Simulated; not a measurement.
Task: Each is relaxed and computed with DFT-PBEsol with PAW potentials. Which is the only metal?
(A) GaAs, P4_2/mnm (Ga on 4g, As on 4f)
(B) K2LiGaF6, Fm-3m (K on 8c, Li on 4b, Ga on 4a, F on 24e)
(C) GaN, P6_222 (Ga on 3d, N on 3c)
(D) GaSb, NiAs type

Result: D, GaSb, NiAs type. GaSb: metal; GaN: gap 1.47 eV; K2LiGaF6: gap 6.43 eV (direct); GaAs: gap 0.48 eV. Typed or built starts, not in the databases checked: GaSb, NiAs type; GaN, P6_222 (Ga on 3d, N on 3c); GaAs, P4_2/mnm (Ga on 4g, As on 4f). Not the usual ambient phase: GaSb, NiAs type; GaN, P6_222 (Ga on 3d, N on 3c); GaAs, P4_2/mnm (Ga on 4g, As on 4f). Standing as an ambient phase not checked: K2LiGaF6, Fm-3m (K on 8c, Li on 4b, Ga on 4a, F on 24e). All cells were relaxed under the symmetry of their starts (and spin orders); stability against distortions was not tested throughout. Scalar-relativistic: spin–orbit coupling is off unless named, which matters more the heavier the elements.

Potentials: the later of the program's two PAW sets.
